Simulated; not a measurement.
MgAl3N3O:
Space group Pm (No. 6); a = 5.086 Å, b = 3.172 Å, c = 5.531 Å, α = γ = 90.00°, β = 90.10°

```csv
atom,site,symmetry,x,y,z
Mg,1a,m,0.4891,0.0000,0.3340
Al,1b,m,0.0159,0.5000,0.1536
O,1a,m,0.9054,0.0000,0.3342
N,1b,m,0.3703,0.5000,0.1507
Al,1b,m,0.4866,0.5000,0.8359
Al,1a,m,0.0080,0.0000,0.6786
N,1b,m,0.8721,0.5000,0.8312
N,1a,m,0.3726,0.0000,0.6819
```

Relaxed at zero pressure with DFT-PBE with PAW potentials.

Task: The volume is lowered by 3 % and shape and atoms relax at that volume. What pressure results, and how do the axes share the change?

Result: 5.1 GPa; a -1.2 %, b -0.9 %, c -1.0 %; the energy rises by 5 meV/atom.

Task: The gap sampled on the k-mesh is 1.77 eV before. And after?

Result: 1.93 eV.

Task: Give the new structure.

Result: 
Space group Pm (No. 6); a = 5.0265 Å, b = 3.1434 Å, c = 5.4776 Å, α = 90.00°, β = 90.13°, γ = 90.00°

```
atom  site  symmetry       x       y       z
----  ----  --------  ------  ------  ------
Mg      1a         m  0.4904  0.0000  0.3343
Al      1b         m  0.0146  0.5000  0.1542
O       1a         m  0.9046  0.0000  0.3343
N       1b         m  0.3712  0.5000  0.1515
Al      1b         m  0.4867  0.5000  0.8356
Al      1a         m  0.0072  0.0000  0.6779
N       1b         m  0.8722  0.5000  0.8309
N       1a         m  0.3732  0.0000  0.6812
```

The phase is kept; no other phase was compared at this pressure.

The start of the workflow was typed in or built on a structure type; neither database checked (COD, Materials Project) lists it. Its standing as an ambient phase is unchecked. The cell was relaxed with PBE under the symmetry of its start; whether a distortion lowers the energy is not shown.

Potentials: the earlier of the program's two PAW sets.
